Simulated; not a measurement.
ZrO2 (Pnma), relaxed and computed with several functionals (plane waves, PAW).

```
functional  a (Å)  c (Å)  V (Å³/atom)  gap (eV)  ΔH_f (eV/atom)  B₀ by P(V) fit (GPa)  electron conductivity mass (mₑ)
----------  -----  -----  -----------  --------  --------------  --------------------  -------------------------------
r²SCAN      7.675  5.419        11.94      4.68           -3.69                   166                              1.7
PBEsol      7.646  5.394        11.77      4.14           -3.45                   163                              1.6
LDA         7.580  5.349        11.48      4.17           -3.60                   173                              1.6
```

Not the usual ambient phase: ZrO2, Pnma (Zr on 4c, O on 4c, O on 4c). All cells were relaxed under the symmetry of their starts (and spin orders); stability against distortions was not tested throughout. Rows with no word on spin ran without spin polarisation. Scalar-relativistic: spin–orbit coupling is off unless named, which matters more the heavier the elements.

Potentials: the later of the program's two PAW sets.

The program is a plane-wave DFT code.

Formation energies count from the lowest solids of the elements computed at the same level, not from gases.
